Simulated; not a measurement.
Consider the following.

Fe₂CoO₄:
```
CELL_PARAMETERS angstrom
      0.00000     4.19247     4.19247
      4.19247     0.00000     4.19247
      4.19247     4.19247     0.00000
ATOMIC_POSITIONS crystal
  Fe 0.12500 0.12500 0.62500
  Fe 0.12500 0.62500 0.12500
  Fe 0.12500 0.12500 0.12500
  Fe 0.62500 0.12500 0.12500
  Co 0.75000 0.75000 0.75000
  Co 0.50000 0.50000 0.50000
  O  0.36685 0.36685 0.89944
  O  0.88315 0.35056 0.88315
  O  0.36685 0.36685 0.36685
  O  0.35056 0.88315 0.88315
  O  0.36685 0.89944 0.36685
  O  0.88315 0.88315 0.35056
  O  0.89944 0.36685 0.36685
  O  0.88315 0.88315 0.88315
```
The run is spin-polarised.

This is the r²SCAN-relaxed structure.

Problem. All from r²SCAN in a plane-wave PAW code, unless another level is named. Give the magnetic order.

Solution. ferrimagnetic.

Space group Fd-3m (normal spinel, with Co on the tetrahedral and Fe on the octahedral sites; real cobalt ferrite is largely inverse). The first step of the workflow began from a Materials Project structure, measured or hypothetical; the Crystallography Open Database copy checked does not list it. Whether it is the stable phase at ambient conditions was not checked. The cell was relaxed with r²SCAN under the symmetry of its start, as lowered by the spin order; its stability against distortions is not shown here. Magnetic state: ferrimagnetic, chosen from 4 collinear starts compared on coarse meshes (ties went to the first, and starts can fall back to one state), not a proven ground state. Other orbital occupations within this spin state were not tried. No Hubbard U is applied. For itinerant 3d metals, meta-GGAs of the SCAN family and hybrids are commonly reported to give too large moments.

Potentials: the later of the program's two PAW sets.
